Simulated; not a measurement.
Relaxed VN (rock salt):

```
VN
1.0
    0.00000     2.05840     2.05840
    2.05840     0.00000     2.05840
    2.05840     2.05840     0.00000
N V
1 1
Direct
  0.00000   0.00000   0.00000
  0.50000   0.50000   0.50000
```

In this cell atom 2 (V, nearest neighbour N at 2.058 Å; its periodic images, 2.9 Å or more away, move with it) is moved by u·(0.707, 0.707, 0.000) + v·(0.000, 0.000, 1.000); the rest is frozen.

The numbers are results of PBE (plane waves to 420 eV, PAW, scalar-relativistic), not measurements. k mesh 16×16×16 (Γ-centred), Fermi-Dirac smearing 0.05 eV. E stands for the smeared free energy. With partly filled bands, energies and forces of such displacements shift with the k mesh and the smearing. VN is run without spin polarisation. VN was relaxed with its symmetry unable to fall. The zero of ΔE is the undisplaced structure. Axes are in Å.

Q: Predict the ΔE (meV/cell) at all points of the grid u = -0.310, -0.155, 0.000, 0.155, 0.310 by v = -0.310, -0.155, 0.000, 0.155, 0.310.

A: ΔE (meV/cell), with u across and v down:

```tsv
v \ u	-0.310	-0.155	0.000	0.155	0.310
-0.310	708	462	380	462	708
-0.155	415	154	72	154	415
0.000	343	70	0	70	343
0.155	415	154	72	154	415
0.310	708	462	380	462	708
```

(For displaced atoms, the force is minus the slope of the energy, and its curvature is a force constant, which sets phonon frequencies.)
